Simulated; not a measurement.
The relaxed structure here is a generated cell of AlNi: the first start was made by placing the elements on the sites of a structure type, and the end was not matched to a known phase here, so it may be hypothetical. Known forms of AlNi include space group No. 221.

One stationary structure of AlNi. Method: PBE (plane waves to 420 eV, PAW, scalar-relativistic).

```cif
data_Al2Ni2
_chemical_formula_sum 'Al2 Ni2'
_space_group_name_H-M_alt 'P 1'
_space_group_IT_number 1
_cell_length_a 2.70361
_cell_length_b 4.40858
_cell_length_c 4.21617
_cell_angle_alpha 90.000
_cell_angle_beta 90.000
_cell_angle_gamma 90.000
loop_
_space_group_symop_operation_xyz
  'x, y, z'
loop_
_atom_site_label
_atom_site_type_symbol
_atom_site_fract_x
_atom_site_fract_y
_atom_site_fract_z
_atom_site_occupancy
Al1 Al 0.00000 0.00000 0.11552 1
Al2 Al 0.50000 0.50000 0.88448 1
Ni1 Ni 0.00000 0.50000 0.39222 1
Ni2 Ni 0.50000 0.00000 0.60778 1
```

### Question
Determine the symmetry and give the standard cell with its independent sites.

### Answer
Space group Pmmn, origin choice 1 (No. 59); a = 2.7036 Å, b = 4.4086 Å, c = 4.2162 Å, α = 90.00°, β = 90.00°, γ = 90.00°

```json
[
 {"atom": "Al", "site": "2a", "symmetry": "mm2", "x": "0.0000", "y": "0.0000", "z": "0.1155"},
 {"atom": "Ni", "site": "2b", "symmetry": "mm2", "x": "0.0000", "y": "0.5000", "z": "0.3922"}
]
```

### Question
Give the shortest distances between elements (the closest pairs, up to four, under 3.6 Å).

### Answer
Al–Ni 2.48 Å; Al–Al 2.70 Å; Ni–Ni 2.70 Å.

| Item | Value |
|---|---|
| Volume per atom | 12.56 Å³ |
| Density | 5.66 g/cm³ |
| Band gap | zero (metallic) |
| Density of states at the Fermi level | about 0.51 states/eV/atom (0.05 eV Fermi–Dirac broadening, 17×11×11 k-mesh) |
| Magnetic moment | zero (the starting moments vanished) |

No spin polarisation in the result: the starting moments vanished. A magnetic state may lie lower.

The run could not lose the symmetry of its start: the end is stationary, and may be a saddle point rather than a minimum.
